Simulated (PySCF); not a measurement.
A molecule has these computed properties:

```
Item                                                                                                 Value
----------------------------------------------------------------------------------------------  ----------
dipole moment (r2SCAN/def2-TZVP, PySCF; gas phase, geometry PBE0-D3(BJ)/def2-SVP)                   1.04 D
highest occupied level (r2SCAN/def2-TZVP, PySCF; gas phase, geometry PBE0-D3(BJ)/def2-SVP)        -8.79 eV
highest occupied level (PBE/def2-TZVP, PySCF; gas phase, geometry PBE0-D3(BJ)/def2-SVP)           -8.40 eV
dipole moment (PBE/def2-TZVP, PySCF; gas phase, geometry PBE0-D3(BJ)/def2-SVP)                      1.00 D
mean static polarisability (r2SCAN/def2-TZVP, PySCF; gas phase, geometry PBE0-D3(BJ)/def2-SVP)  78.7 bohr³
orbital gap (PBE/def2-TZVP, PySCF; gas phase, geometry PBE0-D3(BJ)/def2-SVP)                       4.35 eV
mean static polarisability (PBE/def2-TZVP, PySCF; gas phase, geometry PBE0-D3(BJ)/def2-SVP)     80.7 bohr³
orbital gap (PBE0/def2-TZVP, PySCF; gas phase, geometry B3LYP-D3(BJ)/def2-SVP)                     6.38 eV
highest occupied level (PBE0/def2-TZVP, PySCF; gas phase, geometry B3LYP-D3(BJ)/def2-SVP)         -9.85 eV
```

**Question.** Identify it.
A. HBrMoOS2 (SMILES [OH][Mo](=[S])(=[S])[Br])
B. C3H7BO2 (SMILES C[C@@H]1COB1O)
C. C3H8OZn (SMILES C[CH](C)[Zn][OH])
D. Cl3NbO (SMILES [O]=[Nb]([Cl])([Cl])[Cl])

**Answer.** D, Cl3NbO (SMILES [O]=[Nb]([Cl])([Cl])[Cl]). The others differ: C3H8OZn (SMILES C[CH](C)[Zn][OH]) has highest occupied level -6.32 eV (r2SCAN/def2-TZVP, PySCF; gas phase, geometry B3LYP-D3(BJ)/def2-SVP) and highest occupied level -6.13 eV (PBE/def2-TZVP, PySCF; gas phase, geometry B3LYP-D3(BJ)/def2-SVP); HBrMoOS2 (SMILES [OH][Mo](=[S])(=[S])[Br]) has orbital gap 2.11 eV (PBE/def2-TZVP, PySCF; gas phase, geometry B3LYP-D3(BJ)/def2-SVP) and highest occupied level -6.61 eV (r2SCAN/def2-TZVP, PySCF; gas phase, geometry B3LYP-D3(BJ)/def2-SVP); C3H7BO2 (SMILES C[C@@H]1COB1O) has orbital gap 6.36 eV (PBE/def2-TZVP, PySCF; gas phase, geometry B3LYP-D3(BJ)/def2-SVP) and highest occupied level -6.63 eV (PBE/def2-TZVP, PySCF; gas phase, geometry B3LYP-D3(BJ)/def2-SVP).
